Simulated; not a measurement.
PbI$_{2}$ (CdI2 type)

```xyz
3
Lattice="4.5603 0.0000 0.0000 -2.2802 3.9494 0.0000 0.0000 0.0000 7.0557" Properties=species:S:1:pos:R:3 pbc="T T T"
Pb     0.0000     0.0000     0.0000
I      0.0000     2.6329     1.8813
I      2.2802     1.3165     5.1744
```

The slice is a (1 -1 0 0) plane (indices of the conventional cell) through the point (0.333, 0.667, 0.267) (fractional), spanned by u = [110] and v = [001] in vectors of this cell: u (4.56 Å) and v (7.06 Å, at 90° to u). It covers one period; positions are fractions (u, v).

Method: r2SCAN+rVV10 (plane waves to 500 eV, PAW, scalar-relativistic). k mesh 8×8×5. Inside the PAW spheres the values are not all-electron values, and peaks at nuclei hang on which shells count as valence. PbI2 was relaxed with its symmetry unable to fall. Spin-orbit coupling is left out, though I and Pb are heavy. The PAW data are the program's earlier set.

Problem. Sketch the electrostatic potential energy of an electron, from the cell's mean on this plane as a map.

Solution. 
```tsv
v \ u	0.00	0.15	0.31	0.46	0.62	0.77	0.92
0.90	x	x	3.4	3.9	4.0	-0.6	x
0.75	4.9	4.6	2.4	-1.2	0.4	3.9	4.8
0.60	5.7	5.4	3.9	2.1	2.8	4.8	5.6
0.45	6.4	6.2	4.4	1.2	2.7	5.6	6.4
0.30	6.5	6.5	6.3	5.8	6.0	6.4	6.5
0.15	<-2.0	0.1	5.7	6.6	6.4	3.9	<-2.0
0.00	x	x	2.4	5.7	5.1	<-2.0	x
```

Values: electrostatic potential energy of an electron, from the cell's mean, in eV. Points within 1 Å of a nucleus are blanked (x), as the pseudised field means little there. Values under -2 eV are set to -2. The zero, the cell's mean, hangs on the PAW cores.
